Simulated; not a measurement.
The relaxed structure here is a generated cell of GaAs: the first start was made by a random draw of sites in a space group, and the end was not matched to a known phase here, so it may be hypothetical. Known forms of GaAs include space group No. 216.

A relaxed structure of GaAs. Space group Cmcm (No. 63). Method: r2SCAN (plane waves to 500 eV, PAW, scalar-relativistic).

```cif
data_As8Ga8
_chemical_formula_sum 'As8 Ga8'
_space_group_name_H-M_alt 'Cmcm'
_space_group_IT_number 63
_space_group_name_Hall '-C 2c 2'
_cell_length_a 5.61131
_cell_length_b 12.56671
_cell_length_c 5.10873
_cell_angle_alpha 90.000
_cell_angle_beta 90.000
_cell_angle_gamma 90.000
loop_
_space_group_symop_operation_xyz
  'x, y, z'
  '-x, -y, -z'
  '-x, -y, z+1/2'
  'x, y, -z+1/2'
  'x, -y, -z'
  '-x, y, z'
  '-x, y, -z+1/2'
  'x, -y, z+1/2'
  'x+1/2, y+1/2, z'
  '-x+1/2, -y+1/2, -z'
  '-x+1/2, -y+1/2, z+1/2'
  'x+1/2, y+1/2, -z+1/2'
  'x+1/2, -y+1/2, -z'
  '-x+1/2, y+1/2, z'
  '-x+1/2, y+1/2, -z+1/2'
  'x+1/2, -y+1/2, z+1/2'
loop_
_atom_site_label
_atom_site_type_symbol
_atom_site_symmetry_multiplicity
_atom_site_Wyckoff_symbol
_atom_site_fract_x
_atom_site_fract_y
_atom_site_fract_z
_atom_site_occupancy
As1 As 4 c 0.00000 0.02471 0.25000 1
As2 As 4 c 0.00000 0.33437 0.25000 1
Ga1 Ga 8 g 0.27916 0.17599 0.25000 1
```
(The calculation used a cell of 8 atoms; values per cell refer to that cell.)

* **Volume per atom**: 22.52 Å³
* **Density**: 5.33 g/cm³
* **Band gap**: no gap (metallic)
* **Density of states at the Fermi level**: about 0.098 states/eV/atom (0.05 eV Fermi–Dirac broadening, 9×9×9 k-mesh)
* **Shortest distances**: As–Ga 2.46 Å; Ga–Ga 2.48 Å; As–As 2.63 Å
* **k-mesh**: 9×9×9

Band energies at high-symmetry points (eV from the Fermi level; labels of this space group; no spin-orbit coupling), from −5 eV up to 5.0 eV:

```csv
point,energies
Γ,-4.83 -3.85 -3.78 -3.32 -2.48 -1.64 -1.59 -1.30 -0.51 1.15 1.56 2.65 3.52 3.87 4.02 4.25 4.88
Y,-4.91 -4.74 -4.59 -3.24 -2.85 -2.74 -2.74 -2.69 -2.29 -1.76 -0.92 0.97 2.02 2.66 2.78 3.54 3.59 3.77
C0,-4.81 -4.08 -3.50 -3.31 -2.26 -1.75 -1.59 -0.42 0.02 1.70 2.14 2.45 2.62 3.33 3.88 4.57
Σ0,-4.81 -4.08 -3.50 -3.31 -2.26 -1.75 -1.59 -0.42 0.02 1.70 2.14 2.45 2.62 3.33 3.88 4.57
Z,-4.56 -4.56 -3.31 -3.31 -2.15 -2.15 1.18 1.18 2.25 2.25 2.39 2.39 2.58 2.58 4.35 4.35 4.96 4.96
A0,-3.69 -3.69 -2.28 -2.28 -1.77 -1.77 1.16 1.16 1.96 1.96 2.07 2.07 3.28 3.28 3.50 3.50 4.06 4.06
E0,-3.69 -3.69 -2.28 -2.28 -1.77 -1.77 1.16 1.16 1.96 1.96 2.07 2.07 3.28 3.28 3.50 3.50 4.06 4.06
T,-3.56 -3.56 -2.36 -2.36 -2.27 -2.27 0.52 0.52 0.56 0.56 1.78 1.78 2.09 2.09 3.70 3.70 4.82 4.82
```

No spin polarisation in the result.

The run could not lose the symmetry of its start; a randomly shaken copy of 8 atoms returns to this structure.
